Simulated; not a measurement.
## Hf₃Si₂O and its competing phases

Level of theory: DFT PBE, scalar-relativistic, plane waves, PAW. All cells share a 420 eV cutoff and Γ-centred k meshes spaced at most about 0.3 Å⁻¹ (about 0.25 or finer for metals, 2π included). No spin polarisation.

Energies over the elements count from the elements' standard structures at the same level (O₂ as a molecule), with no fitted energy shifts.

These are static total energies at zero pressure. Spin–orbit coupling, which can matter for Hf, is left out.

The competitors are the elements and 12 reference phases of this chemical system (from databases or known types, among them Hf2Si, Hf3Si2, Hf5Si3, HfO2, HfO3, HfSi, HfSi2, HfSi7), relaxed at the same level; some compounds that the Crystallography Open Database lists (SiO3) aren't among them, so the margin is a lower bound.

The candidate was reached from: Er2AlFe3 type (R-3m).

```cif
data_structure
_symmetry_space_group_name_H-M 'R-3m:H'
_symmetry_Int_Tables_number 166
_cell_length_a 5.9425
_cell_length_b 5.9425
_cell_length_c 9.5074
_cell_angle_alpha 90.000
_cell_angle_beta 90.000
_cell_angle_gamma 120.000
_cell_volume 290.75
loop_
_atom_site_label
_atom_site_type_symbol
_atom_site_symmetry_multiplicity
_atom_site_Wyckoff_symbol
_atom_site_fract_x
_atom_site_fract_y
_atom_site_fract_z
_atom_site_occupancy
Hf1 Hf 9 d 0.33333 0.16667 0.16667 1
Si1 Si 6 c 0.33333 0.66667 0.28404 1
O1 O 3 a 0.00000 0.00000 0.00000 1
```

The lowest competing mixture at this composition:

```csv
phase,space group,source,share of atoms,ΔE_f (eV/atom)
HfO2,P2_1/c (No. 14),COD,0.2500,-3.461
HfSi,Pnma (No. 62),Materials Project,0.3333,-0.813
Hf3Si2,P4/mbm (No. 127),Materials Project,0.4167,-0.797
```

Problem. What are the hull's energy here, the candidate's formation energy and its margin?

Solution. The hull lies at -1.468 eV/atom, the weighted sum of the last column. The candidate has -0.842 eV/atom, which is at least 0.63 eV/atom above it. The candidate matches no cell in the subsets of the Crystallography Open Database and the Materials Project at hand. The margin is far too high for a likely synthesis. It holds Si–Si pairs (shortest 2.23 Å).
